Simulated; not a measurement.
Input:

Input:
```yaml
crystal:
  lattice:
    - [-1.6050736128, 1.6050736128, 1.6050736128]
    - [1.6050736128, -1.6050736128, 1.6050736128]
    - [1.6050736128, 1.6050736128, -1.6050736128]
  atoms:
    - { symbol: Ti, position: [0.0, 0.0, 0.0] }
kpoints:
  mp_grid: { grid: [18, 18, 18] }
  band_path:
    path:
      - [[0.0, 0.0, 0.0], [0.5, -0.5, 0.5], [0.0, 0.0, 0.5], [0.0, 0.0, 0.0], [0.25, 0.25, 0.25], [0.5, -0.5, 0.5]]  # Γ-H-N-Γ-P-H
      - [[0.25, 0.25, 0.25], [0.0, 0.0, 0.5]]  # P-N
    npoints: 18
basis: { xc_grid: 2 }
hamiltonian:
  xc: pbesol
  pseudopotentials: { kind: paw }
scf:
  n_extra_bands: 8
  convergence: { dr2_threshold: 0.0000000001 }
  occupations: { method: gaussian, width: 0.1 }
checkpoint: { write: metal.run }
output:
  forces: true
  stress: true
  eigenvalues: true
  cutoff_correction: 700 eV
  dos:
    e_range: [-15.0, 12.0]
    de: 0.05
    nscf_kmesh: { grid: [27, 27, 27] }
    projected: { site_lists: { cell: [Ti] } }
```

Output (shortened):

```
Pseudopotential: Ti, paw, valence charge 12
Functional definition: PBEsol
Crystal: 1 atoms, lattice volume = 16.540 Å³
Basis set: ecut = 420 eV, 321 PW (Γ), exchange–correlation on 40×40×40 points (8 copies of the dense FFT grid, shifted against one another)
Bands: 14, of which v1, the nominal top of the filled ones, is band 6 counted from 1 (5 counted from 0)
Symmetry: 48 space group operations
Space group: Im-3m (ITA 229), of the structure as read, at distance tolerance 2.5e-5 Å
k-points: 195 of 5832
SCF iter   1: F=—  HF=-2473.799056 eV  |F-HF|=—  |Δ(HF+E_count)|=         —  Δρ=5.33e-3  dr2=2.76e-3  ethr=1.77e-3  ⟨swp⟩=4.8  Hψ=12763  notcnv=0
preconditioner: auto → none
SCF iter   2: F=—  HF=-2473.797997 eV  |F-HF|=—  |Δ(HF+E_count)|=   1.06e-3  Δρ=1.43e-3  dr2=2.77e-4  ethr=2.30e-5  ⟨swp⟩=3.0  Hψ=5868  notcnv=0  defer=185
SCF iter   3: F=—  HF=-2473.797952 eV  |F-HF|=—  |Δ(HF+E_count)|=   4.51e-5  Δρ=7.82e-4  dr2=4.10e-5  ethr=2.31e-6  ⟨swp⟩=2.1  Hψ=2811  notcnv=0  defer=185
SCF iter   4: F=—  HF=-2473.797954 eV  |F-HF|=—  |Δ(HF+E_count)|=   1.74e-6  Δρ=1.44e-4  dr2=1.51e-6  ethr=3.42e-7  ⟨swp⟩=1.0  Hψ=2282  notcnv=0  defer=185
SCF iter   5: F=—  HF=-2473.797956 eV  |F-HF|=—  |Δ(HF+E_count)|=   1.83e-6  Δρ=1.20e-5  dr2=1.02e-8  ethr=1.26e-8  ⟨swp⟩=1.0  Hψ=2282  notcnv=0  defer=185
SCF iter   6: F=-2473.797956 eV  HF=-2473.797956 eV  |F-HF|=2.82e-11  |Δ(HF+E_count)|=   1.17e-9  Δρ=9.28e-7  dr2=8.31e-11  ethr=1.00e-12  ⟨swp⟩=5.7  Hψ=11238  notcnv=0
SCF 1 converged in 6 iterations: F = -2473.797956 eV  dr2 = 8.31e-11
NSCF: frozen V_eff on 110 k-points
NSCF: frozen V_eff on 560 k-points
SCF converged after 6 iterations
Free energy (F): -2473.797956 eV
Harris-Foulkes:  -2473.797956 eV  (|F-HF|=2.82e-11)
Internal energy: -2473.786986 eV  (E = F + TS)
E sigma→0 (E₀):  -2473.792471 eV
Entropy (-TS):   -0.010969 eV (-10.969 meV/atom)
Estimated correction to a cutoff of 700 eV: -0.000984 eV
Fermi energy:    13.767798 eV
--- Per-component energies (eV) ---
  E_band       = -146.996993
  E_kinetic    = 273.651030
  E_local      = -786.928353  (includes V_loc(G=0)·N_el)
  E_nonlocal   = 9.802937
  E_hartree    = 324.716882
  E_xc         = -96.981584
  E_vxc        = -121.884627  (∫ρ·V_xc dr)
  E_paw        = -1022.831856  (= ΣΔE_a)
  E_vpaw       = -171.071622  (= ΣTr[D̂ρ^β])
  E_aug_tail   = 0.000120  (compensation charges beyond the density's cutoff)
  E_ewald      = -1175.355547
  E_core_change = 0.139384  (= ΣΔE_core)
  E_smearing   = -0.010969  (= −TS)
  E_closure    =  0.000000  (closes the sum)
  Σ components = -2473.797956   (vs F -2473.797956, Δ=0.00e0)
  [band-id]    e_kinetic+e_local+e_nonlocal+2·e_hartree+e_vxc+e_vpaw+e_augmentation_tail = -146.996751   (vs E_band -146.996993, Δ=2.42e-4)
--- Forces (eV/Å), atoms counted from 1 ---
  atom   1  Ti     0.00000000     0.00000000     0.00000000
  max |Σ_I F_I| component: 0.0 eV/Å
--- Stress (GPa, compression-positive) ---
        0.000170       0.000000       0.000000
        0.000000       0.000170       0.000000
        0.000000       0.000000       0.000170
  P = ⅓ Tr σ = 0.0002 GPa (0.002 kbar)
--- Band table (eV; the first three rows and the last of 195) ---
  k-point 0: bands = ["-42.3886", "-18.2935", "-18.2935", "-18.2935", "7.7429", "14.8012", "14.8012", "14.8012", "16.6895", "16.6895", "31.5376", "31.5376", "31.5376", "37.8154"]
  k-point 1: bands = ["-42.3837", "-18.3189", "-18.3012", "-18.2937", "7.8538", "14.7486", "14.7873", "14.8840", "16.6261", "16.6924", "31.3965", "31.5355", "31.6492", "37.3820"]
  k-point 2: bands = ["-42.3696", "-18.3916", "-18.3233", "-18.2942", "8.1780", "14.6005", "14.7261", "15.1278", "16.4819", "16.7035", "30.9321", "31.4414", "31.9627", "36.7163"]
  k-point 194: bands = ["-42.1100", "-18.8404", "-18.8404", "-18.8404", "11.4911", "11.4911", "17.9690", "17.9690", "17.9690", "22.5131", "22.5131", "22.5131", "29.2225", "29.2225"]
```

Cost: very roughly 8 core-seconds on shared cores.

This is a known high-temperature phase of the composition, computed here at zero pressure and temperature. Symmetry was held in the PBEsol relaxation. At this level the phase is mechanically unstable. No spin polarisation was allowed.

Potentials: the later of the program's two PAW sets.

The program is a plane-wave DFT code.
